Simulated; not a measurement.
AgBr (rock salt, space group No. 225) at seven volumes, the unnamed program at the PBE level (PAW), scaled uniformly. One row is withheld.

```csv
V (Å³/atom),P (GPa),gap on the k-mesh (eV)
22.667,4.71,0.67
23.414,2.83,0.67
24.161,?,?
24.908,0.00,0.69
25.656,-1.06,0.70
26.403,-1.93,0.72
27.150,-2.65,0.74
```

**Question.** Fit the shown pressures and predict the withheld one.

**Answer.** P = (3/2)B₀(x^(7/2) − x^(5/2))[1 + (3/4)(B′ − 4)(x − 1)] with x = (V₀/V)^(2/3). Least squares on the six rows gives V₀ = 24.908 Å³/atom, B₀ = 38.8 GPa, B′ = 5.39. At V = 24.161, x = 1.0205 and P = 1.28 GPa. The run itself gave 1.28 GPa.

**Question.** Do the same for the gap.

**Answer.** A parabola in y = ln(V/V₀) gives E_g = 0.69 + (0.4)y + (2)y² eV; at y = -0.0304 that is 0.68 eV. The run gave 0.68 eV.

Space group Fm-3m (rock salt). The PBE relaxation kept the symmetry of its start; phonons on a q-mesh show no instability. The run is not spin-polarised. Spin–orbit coupling is left out wherever it is not named.

Potentials: the later of the program's two PAW sets.
